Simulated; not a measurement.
K2PdBr4:
```cif
data_Br4K2Pd
_chemical_formula_sum 'K2 Pd1 Br4'
_space_group_name_H-M_alt 'P4/mmm'
_space_group_IT_number 123
_space_group_name_Hall '-P 4 2'
_cell_length_a 7.34303
_cell_length_b 7.34303
_cell_length_c 4.29339
_cell_angle_alpha 90.000
_cell_angle_beta 90.000
_cell_angle_gamma 90.000
loop_
_atom_site_label
_atom_site_type_symbol
_atom_site_symmetry_multiplicity
_atom_site_Wyckoff_symbol
_atom_site_fract_x
_atom_site_fract_y
_atom_site_fract_z
_atom_site_occupancy
K1 K 2 e 0.00000 0.50000 0.50000 1
Pd1 Pd 1 a 0.00000 0.00000 0.00000 1
Br1 Br 4 j 0.23422 0.23422 0.00000 1
```

Relaxed at zero pressure with PBEsol in a plane-wave PAW code.

Q: The volume is raised by 6 % and shape and atoms relax at that volume. What pressure results, and how do the axes share the change?

A: -0.6 GPa; a 1.9 %, b 1.9 %, c 2.2 %; the energy rises by 4 meV/atom.

Q: The gap sampled on the k-mesh is 1.18 eV before. And after?

A: 1.25 eV.

Q: Give the new structure.

A: 
Space group P4/mmm (No. 123); a = b = 7.479 Å, c = 4.387 Å, α = β = γ = 90.00°

| atom | site | symmetry | x | y | z |
|---|---|---|---|---|---|
| K | 2e | mmm. | 0.0000 | 0.5000 | 0.5000 |
| Pd | 1a | 4/mmm | 0.0000 | 0.0000 | 0.0000 |
| Br | 4j | m.2m | 0.2304 | 0.2304 | 0.0000 |

The phase is kept; no other phase was compared at this pressure.

The first step of the workflow began from a Materials Project structure, measured or hypothetical; the Crystallography Open Database files this formula in space group No. 123, but the cells were not matched. Whether it is the stable phase at ambient conditions was not checked. Symmetry was held in the PBEsol relaxation; whether a distortion lowers the energy is not shown. The run is not spin-polarised. Scalar-relativistic: spin–orbit coupling is off unless named, which matters more the heavier the elements.

Potentials: the later of the program's two PAW sets.
